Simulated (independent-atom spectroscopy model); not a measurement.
**X-ray reflectivity of BaTiO₃ / Cr / C / MgO**

Simulated: specular X-ray reflectivity by Parratt recursion with Névot-Croce roughness and Henke factors; no beam divergence or background; θ is the grazing angle of incidence, not 2θ. Photon energy 6930.3 eV; layers from the top.

```tsv
layer	density (g/cm³)	thickness (nm)	roughness of its top (nm)
BaTiO₃	5.28	4.05	0.98
Cr	6.78	5.82	0.55
C	2.14	7.79	0.97
MgO	3.58	substrate	0.25
```

| θ (°) | log₁₀ R |
| --- | --- |
| 0.1 | -0.03 |
| 0.15 | -0.05 |
| 0.2 | -0.08 |
| 0.25 | -0.11 |
| 0.3 | -0.20 |
| 0.35 | -0.34 |
| 0.4 | -0.44 |
| 0.45 | -0.65 |
| 0.5 | -1.02 |
| 0.55 | -1.58 |
| 0.6 | -2.43 |
| 0.65 | -3.89 |
| 0.7 | -3.92 |
| 0.75 | -3.16 |
| 0.8 | -2.76 |
| 0.85 | -2.59 |
| 0.9 | -2.63 |
| 0.95 | -2.86 |
| 1 | -3.37 |
| 1.05 | -4.90 |
| 1.1 | -3.97 |
| 1.15 | -3.49 |
| 1.2 | -3.42 |
| 1.25 | -3.57 |
| 1.3 | -3.87 |
| 1.35 | -4.11 |
| 1.4 | -4.02 |
| 1.45 | -3.92 |
| 1.5 | -3.97 |
| 1.55 | -4.18 |
| 1.6 | -4.57 |
| 1.65 | -5.12 |
| 1.7 | -5.28 |
| 1.75 | -5.07 |
| 1.8 | -5.02 |
| 1.85 | -5.08 |
| 1.9 | -5.18 |
| 1.95 | -5.29 |
| 2 | -5.45 |
| 2.05 | -5.74 |

The reflectivity stays below one half from 0.35° on. Away from its ends the grid shows 4 minima deeper than 0.02 in log₁₀ R, and log₁₀ R is -5.7 at 2.05°.
